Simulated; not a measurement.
Relaxing AcS, relaxed from a CuPt-type start to space group Fm-3m (read at 0.02 Å)

Method: PBEsol, scalar-relativistic; no spin polarisation; PAW, 600 eV, 10×10×10 k-mesh, Gaussian smearing of 0.05 eV. The datasets are the program's generated set soft_2.

The structure was built from a prototype; whether the compound forms in it isn't claimed.

The start:

```cif
data_structure
_symmetry_space_group_name_H-M 'P 1'
_symmetry_Int_Tables_number 1
_cell_length_a 4.2473
_cell_length_b 4.2473
_cell_length_c 4.2473
_cell_angle_alpha 60.417
_cell_angle_beta 60.417
_cell_angle_gamma 60.417
_cell_volume 54.69
loop_
_atom_site_label
_atom_site_type_symbol
_atom_site_fract_x
_atom_site_fract_y
_atom_site_fract_z
_atom_site_occupancy
Ac1 Ac 0.50000 0.50000 0.50000 1
S1 S 0.00000 0.00000 0.00000 1
```

The runs in order:

```csv
run,level,k-mesh,kind,V (Å³/atom),P (GPa),E − E(final) (meV/atom),gap on the mesh (eV)
1,PBEsol,8×8×8,"shape and atoms relaxed, volume fixed",27.34,-0.4,–,metal
2,PBEsol,10×10×10,"shape and atoms relaxed, volume fixed",27.34,-0.4,0.2,metal
3,PBEsol,10×10×10,"shape and atoms relaxed, volume fixed",27.26,-0.2,0.0,metal
4,PBEsol,10×10×10,"shape and atoms relaxed, volume fixed",27.20,0.0,0.0,metal
```

The cell is relaxed to zero pressure at this level.

The final structure (symmetry read at 0.01 Å). The structure is cubic, space group Fm-3m (No. 225). Conventional cell: a = 6.015 Å, b = 6.015 Å, c = 6.015 Å, α = 90.00°, β = 90.00°, γ = 90.00°. Ac (site symmetry m-3m) is surrounded by 6 S at 3.01 Å. S (site symmetry m-3m) has 6 Ac at 3.01 Å as nearest neighbours. (Neighbours are counted to 15 % beyond the shortest distance.)

```csv
atom,site,symmetry,x,y,z
Ac,4b,m-3m,0.0000,0.5000,0.0000
S,4a,m-3m,0.0000,0.0000,0.0000
```

At the final geometry the gap, band path included, is zero (metallic). The equation of state gives B0 = 83 GPa and B0′ = 4.7. Against the elements' standard states, run alike and uncorrected, the formation energy is -2.10 eV/atom. The runs in the table took roughly 4 core-minutes.

**Reading the result.**

With 27 valence electrons in the calculation's cell and no magnetic order, the bands, two electrons each, can't all be full or empty: band theory demands a metal. A formal count (Ac³⁺, S²⁻) leaves 1 electron a formula unit beyond the anions' closed shells. It goes into the bands above the anion p states, which fits the metal found.

These numbers lack spin–orbit coupling. Spin polarisation wasn't tried.
